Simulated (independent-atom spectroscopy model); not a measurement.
X-ray reflectivity of Ir / PbS / TiSi₂ / Be / MgO

Model calculation of the specular X-ray reflectivity by Parratt recursion with Névot-Croce roughness and Henke factors; no beam divergence or background; θ is the grazing angle of incidence, not 2θ. Photon energy 6930.3 eV; layers from the top.

```csv
layer,density (g/cm³),thickness (nm),roughness of its top (nm)
Ir,22.12,17,0.81
PbS,6.85,5.1,0.84
TiSi₂,3.74,38.8,0.69
Be,1.79,18.3,0.8
MgO,3.58,substrate,0.97
```

(θ (°), log₁₀ R): (0.060, -0.01), (0.070, -0.01), (0.080, -0.01), (0.090, -0.01), (0.100, -0.02), (0.110, -0.02), (0.120, -0.02), (0.130, -0.02), (0.140, -0.02), (0.150, -0.03), (0.160, -0.03), (0.170, -0.03), (0.180, -0.03), (0.190, -0.03), (0.200, -0.03), (0.210, -0.04), (0.220, -0.04), (0.230, -0.04), (0.240, -0.04), (0.250, -0.04), (0.260, -0.05), (0.270, -0.05), (0.280, -0.05), (0.290, -0.05), (0.300, -0.05), (0.310, -0.06), (0.320, -0.06), (0.330, -0.06), (0.340, -0.06), (0.350, -0.07), (0.360, -0.07), (0.370, -0.07), (0.380, -0.07), (0.390, -0.08), (0.400, -0.08), (0.410, -0.08), (0.420, -0.09), (0.430, -0.09), (0.440, -0.09), (0.450, -0.10)

Away from its ends the grid shows no minima deeper than 0.02 in log₁₀ R, and log₁₀ R is -0.1 at 0.45°.
